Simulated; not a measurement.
A run. Input:

Input:
```yaml
crystal:
  lattice:
    - [-1.6237932798, 1.6237932798, 1.6237932798]
    - [1.6237932798, -1.6237932798, 1.6237932798]
    - [1.6237932798, 1.6237932798, -1.6237932798]
  atoms:
    - { symbol: Nb, position: [0.0, 0.0, 0.0] }
kpoints:
  mp_grid: { grid: [18, 18, 18] }
  band_path:
    path:
      - [[0.0, 0.0, 0.0], [0.5, -0.5, 0.5], [0.0, 0.0, 0.5], [0.0, 0.0, 0.0], [0.25, 0.25, 0.25], [0.5, -0.5, 0.5]]  # Γ-H-N-Γ-P-H
      - [[0.25, 0.25, 0.25], [0.0, 0.0, 0.5]]  # P-N
    npoints: 18
basis: { xc_grid: 2 }
hamiltonian:
  xc: lda
  pseudopotentials: { kind: paw }
scf:
  n_extra_bands: 8
  convergence: { dr2_threshold: 0.0000000001 }
  occupations: { method: gaussian, width: 0.1 }
checkpoint: { write: metal.run }
output:
  forces: true
  stress: true
  eigenvalues: true
  cutoff_correction: 700 eV
  dos:
    e_range: [-15.0, 12.0]
    de: 0.05
    nscf_kmesh: { grid: [27, 27, 27] }
    projected: { site_lists: { cell: [Nb] } }
```

Output (shortened):

```
Pseudopotential: Nb, paw, valence charge 13
Functional definition: SPW92
Crystal: 1 atoms, lattice volume = 17.126 Å³
Basis set: ecut = 420 eV, 321 PW (Γ), exchange–correlation on 40×40×40 points (8 copies of the dense FFT grid, shifted against one another)
Bands: 15, of which v1, the nominal top of the filled ones, is band 7 counted from 1 (6 counted from 0)
Symmetry: 48 space group operations
Space group: Im-3m (ITA 229), of the structure as read, at distance tolerance 2.6e-5 Å
k-points: 195 of 5832
SCF iter   1: F=—  HF=-4442.600792 eV  |F-HF|=—  |Δ(HF+E_count)|=         —  Δρ=6.78e-3  dr2=2.37e-3  ethr=1.77e-3  ⟨swp⟩=5.1  Hψ=15662  notcnv=0  defer=8
preconditioner: auto → none
SCF iter   2: F=—  HF=-4442.600273 eV  |F-HF|=—  |Δ(HF+E_count)|=   5.19e-4  Δρ=3.21e-3  dr2=4.33e-4  ethr=1.82e-5  ⟨swp⟩=1.6  Hψ=4692  notcnv=0  defer=44
SCF iter   3: F=—  HF=-4442.600187 eV  |F-HF|=—  |Δ(HF+E_count)|=   8.56e-5  Δρ=4.28e-4  dr2=1.60e-5  ethr=3.33e-6  ⟨swp⟩=2.0  Hψ=3295  notcnv=0  defer=44
SCF iter   4: F=—  HF=-4442.600183 eV  |F-HF|=—  |Δ(HF+E_count)|=   4.50e-6  Δρ=9.68e-5  dr2=6.48e-7  ethr=1.23e-7  ⟨swp⟩=2.7  Hψ=3481  notcnv=0  defer=44
SCF iter   5: F=—  HF=-4442.600183 eV  |F-HF|=—  |Δ(HF+E_count)|=   8.32e-7  Δρ=3.55e-5  dr2=7.74e-8  ethr=4.98e-9  ⟨swp⟩=2.0  Hψ=3298  notcnv=0  defer=44
SCF iter   6: F=—  HF=-4442.600183 eV  |F-HF|=—  |Δ(HF+E_count)|=   3.13e-8  Δρ=9.36e-6  dr2=5.11e-9  ethr=5.95e-10  ⟨swp⟩=2.0  Hψ=3221  notcnv=0  defer=44
SCF iter   7: F=-4442.600183 eV  HF=-4442.600183 eV  |F-HF|=2.00e-11  |Δ(HF+E_count)|=   2.29e-9  Δρ=7.36e-7  dr2=3.25e-11  ethr=1.00e-12  ⟨swp⟩=6.4  Hψ=13342  notcnv=0
SCF 1 converged in 7 iterations: F = -4442.600183 eV  dr2 = 3.25e-11
NSCF: frozen V_eff on 110 k-points
NSCF: frozen V_eff on 560 k-points
SCF converged after 7 iterations
Free energy (F): -4442.600183 eV
Harris-Foulkes:  -4442.600183 eV  (|F-HF|=2.00e-11)
Internal energy: -4442.592532 eV  (E = F + TS)
E sigma→0 (E₀):  -4442.596358 eV
Entropy (-TS):   -0.007651 eV (-7.651 meV/atom)
Estimated correction to a cutoff of 700 eV: -0.000241 eV
Fermi energy:    18.560581 eV
--- Per-component energies (eV) ---
  E_band       = -56.237390
  E_kinetic    = 397.530275
  E_local      = -669.095784  (includes V_loc(G=0)·N_el)
  E_nonlocal   = 124.902288
  E_hartree    = 207.752814
  E_xc         = -175.210486
  E_vxc        = -213.654816  (∫ρ·V_xc dr)
  E_paw        = -2965.389343  (= ΣΔE_a)
  E_vpaw       = -111.424936  (= ΣTr[D̂ρ^β])
  E_aug_tail   = 0.000006  (compensation charges beyond the density's cutoff)
  E_ewald      = -1363.507996
  E_core_change = 0.425694  (= ΣΔE_core)
  E_smearing   = -0.007651  (= −TS)
  E_closure    = 0.000000  (closes the sum)
  Σ components = -4442.600183   (vs F -4442.600183, Δ=0.00e0)
  [band-id]    e_kinetic+e_local+e_nonlocal+2·e_hartree+e_vxc+e_vpaw+e_augmentation_tail = -56.237341   (vs E_band -56.237390, Δ=4.95e-5)
--- Forces (eV/Å), atoms counted from 1 ---
  atom   1  Nb     0.00000000     0.00000000     0.00000000
  max |Σ_I F_I| component: 0.0 eV/Å
--- Stress (GPa, compression-positive) ---
        0.000141       0.000000       0.000000
        0.000000       0.000141       0.000000
        0.000000       0.000000       0.000141
  P = ⅓ Tr σ = 0.0001 GPa (0.001 kbar)
--- Band table (eV; the first three rows and the last of 195) ---
  k-point 0: bands = ["-35.5931", "-10.8294", "-10.8294", "-10.8294", "12.5616", "18.8858", "18.8858", "18.8858", "21.9592", "21.9592", "32.8567", "32.8567", "32.8567", "44.4976", "44.4976"]
  k-point 1: bands = ["-35.5841", "-10.8821", "-10.8452", "-10.8299", "12.6979", "18.8004", "18.8669", "19.0170", "21.8226", "21.9587", "32.9726", "33.0892", "33.1845", "43.2363", "44.0147"]
  k-point 2: bands = ["-35.5583", "-11.0320", "-10.8904", "-10.8314", "13.0864", "18.5650", "18.7862", "19.4055", "21.5337", "21.9643", "33.2641", "33.7648", "34.0190", "41.4863", "42.9337"]
  k-point 194: bands = ["-35.0766", "-11.9175", "-11.9175", "-11.9175", "14.5249", "14.5249", "24.5369", "24.5369", "24.5369", "28.0569", "28.0569", "28.0569", "37.9899", "40.3163", "40.3163"]
```

Cost: roughly 10 core-seconds on shared cores.

The cell was relaxed with LDA under the symmetry of its start. No spin polarisation was allowed. Scalar-relativistic: spin–orbit coupling is off unless named, which matters more the heavier the elements.

Potentials: the later of the program's two PAW sets.

The program is a plane-wave DFT code.
